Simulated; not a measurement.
TaN in space group P-6m2 (No. 187; Ta on 1b, N on 1e) at seven volumes, LDA in a plane-wave PAW code, shape and atoms relaxed at each. One row is withheld.

| V (Å³/atom) | P (GPa) |
|---|---|
| 9.492 | ? |
| 9.805 | 26.88 |
| 10.118 | 12.37 |
| 10.431 | -0.01 |
| 10.744 | -10.55 |
| 11.057 | -19.54 |
| 11.370 | -27.20 |

Problem. Fit the shown pressures and predict the withheld one.

Solution. Third-order Birch–Murnaghan: P = (3/2)B₀(x^(7/2) − x^(5/2))[1 + (3/4)(B′ − 4)(x − 1)] with x = (V₀/V)^(2/3). Least squares on the six rows gives V₀ = 10.431 Å³/atom, B₀ = 380.0 GPa, B′ = 4.32. At V = 9.492, x = 1.0649 and P = 43.97 GPa. The run itself gave 43.88 GPa.

The workflow started from a Materials Project entry (that database holds measured and hypothetical structures alike); the Crystallography Open Database files this formula in space group No. 187, but the cells were not matched. It is not the phase usual at ambient conditions (space group No. 189). The LDA relaxation kept the symmetry of its start; whether a distortion lowers the energy is not shown. The run is not spin-polarised. Spin–orbit coupling is left out wherever it is not named.

Potentials: the earlier of the program's two PAW sets. The files were generated under PBE; for other functionals the program regenerates the frozen cores, and for LDA and PBEsol the local potential too.
